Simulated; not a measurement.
Relaxed Sn (beta-Sn type, space group I4_1/amd):

```
Sn
1.0
   -2.97355     2.97355     1.60610
    2.97355    -2.97355     1.60610
    2.97355     2.97355    -1.60610
Sn
2
Direct
  0.75000   0.25000   0.50000
  0.00000   0.00000   0.00000
```

In this cell atom 1 (Sn, nearest neighbour Sn at 3.080 Å; its periodic images, 3.21 Å or more away, move with it) is moved by s along Cartesian x, unit vector (1.000, 0.000, 0.000); all other atoms and the cell stay fixed.

Level of theory: PBE (plane waves to 420 eV, PAW, scalar-relativistic). k mesh 13×13×13 (Γ-centred), Fermi-Dirac smearing 0.05 eV. The energy includes the smearing's −TS. With partly filled bands, energies and forces of such displacements shift with the k mesh and the smearing. Sn was relaxed with its symmetry unable to fall. The PAW data are the program's earlier set. The zero of ΔE is the undisplaced structure. The last digit holds for this mesh only.

```csv
s (Å),ΔE (meV/cell)
-0.310,170.7
-0.248,105.0
-0.186,57.4
-0.124,25.0
-0.062,6.2
0.000,0.0
0.062,6.2
0.124,25.0
0.186,57.4
0.248,105.0
0.310,170.7
```

Question: What force constant k = d²E/ds² at s = 0 does the table give?

Answer: 3.2 eV/Å². It is the second difference of the nearest points, corrected with the next pair.

Question: With k = 3.19 eV/Å² from the forces, is the well harmonic out to s = 0.310 Å?

Answer: ½ks² = 153 meV/cell against the computed 171 meV/cell, so the well is stiffer than harmonic there.

(A displaced cell: forces are minus the slopes of the energy, force constants its curvatures, and phonons follow from these.)
